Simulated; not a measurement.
Given:

InPt₃:
```yaml
crystal:
  lattice:
    - [4.04902, 0.00000, 0.00000]
    - [0.00000, 4.04902, 0.00000]
    - [0.00000, 0.00000, 4.04902]
  atoms:
    - { symbol: In, position: [0.00000, 0.00000, 0.00000] }
    - { symbol: Pt, position: [0.00000, 0.50000, 0.50000] }
    - { symbol: Pt, position: [0.50000, 0.00000, 0.50000] }
    - { symbol: Pt, position: [0.50000, 0.50000, 0.00000] }
```

This is the PBE-relaxed structure.

Question: All from PBE in a plane-wave PAW code, unless another level is named. Give the formation energy from the elements (no fitted shifts).

Answer: -0.36 eV/atom.

Question: Predict the density of states at the Fermi level.

Answer: 0.87 states/eV per atom (mean over ±0.08 eV).

Space group Pm-3m (Cu3Au type). The workflow started from a Materials Project entry (that database holds measured and hypothetical structures alike); the Crystallography Open Database files this formula in space group No. 221, but the cells were not matched. Whether it is the stable phase at ambient conditions was not checked. The cell was relaxed with PBE under the symmetry of its start; its stability against distortions is not shown here. No spin polarisation was allowed. The references are the lowest solids computed at this level, not always the standard phases. Spin–orbit coupling is left out wherever it is not named.

Potentials: the later of the program's two PAW sets.
